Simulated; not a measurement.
Screening note. An acoustic mirror alternates quarter-wave layers of high and low impedance; the larger the ratio, the fewer layers.

The yardstick is bcc Mo. Each row is paired with the reference. Frequency 3.5 GHz, 3 pairs, polycrystalline averages.

Where the numbers come from: density: PBEsol, relaxed cell; longitudinal speed: PBEsol, elastic tensor, Hill average.

Runs started from generated or typed cells of the structure named: bcc Mo. Whether these are the forms stable at ambient conditions was not checked: ScAs (rock salt); Li3OBr (anti-perovskite). No claim is made that these are known or stable phases: NbSi2 (P6₄22, hP9). Spin–orbit coupling is left out unless named.

```csv
crystal,density (g/cm³),v_l (km/s)
"NbSi2 (P6₄22, hP9)",5.74,8.19
ScAs (rock salt),5.03,5.79
Zn3N2 (anti-bixbyite),6.55,5.95
"bcc Mo, reference",10.40,6.57
Li3OBr (anti-perovskite),3.18,5.73
```

Definitions used: Z = ρ v_l; layer = v_l/4f; ratio = larger Z over smaller Z; isolation ≈ 20 × 3 × log₁₀(ratio), up to a constant set by the substrate.

Question: Compute impedance, quarter wave, impedance ratio and isolation for Li3OBr (anti-perovskite), showing the steps.

Answer: 
Z = 3.18 × 5.73 = 18.22 MRayl; quarter wave: 5.73 km/s/(4 × 3.5 GHz) = 409 nm; impedance ratio: larger of 18.22/68.33 and its inverse = 3.750; isolation: 20 × 3 × log₁₀(3.750) = 34 dB.

Question: Rank all rows by impedance ratio, highest first.

Answer: The same steps for every row:

```csv
crystal,impedance (MRayl),quarter wave (nm),impedance ratio,isolation (dB)
"NbSi2 (P6₄22, hP9)",47.01,585,1.454,10
ScAs (rock salt),29.12,414,2.346,22
Zn3N2 (anti-bixbyite),38.97,425,1.753,15
"bcc Mo, reference",68.33,469,1.000,0
Li3OBr (anti-perovskite),18.22,409,3.750,34
```

By impedance ratio (highest first): Li3OBr (anti-perovskite) (3.750 ± 0.12), ScAs (rock salt) (2.346 ± 0.074), Zn3N2 (1.753 ± 0.055), NbSi2 (P6₄22, hP9) (1.454 ± 0.046). The ± follows from allowances picked for this note (density 1 %, longitudinal speed 3 %), carried to first order and added in quadrature, each row's own inputs moving alone; ≈ joins neighbours closer than their two ± added in quadrature.

Sputtered films are textured or amorphous and softer than these crystals; shear waves need a mirror of their own. Where several phases of a formula are at hand, those over 0.1 eV/atom above the lowest were not drawn (by r²SCAN where it compared them, else by the largest value; a layered or molecular lowest phase counts only with a dispersion term); other phases could lie lower still. Rows are a sample by related chemistry or structure, familiar materials first, kept where one row at least reaches a ratio of 2.5. Limits of the draw: impedance over 8 MRayl; for moduli and speeds, an anisotropy index under 2.5, no layered crystals; no unfamiliar magnets, and cubic perovskites only if shown or known to be stable. As a rule kept out of such tables: 4f compounds, open-shell compounds run without a Hubbard term, cells found unstable in the tests at hand, cells close to a higher symmetry, and runs set to a pressure or over 12 % in volume from the crystal's fullest run.
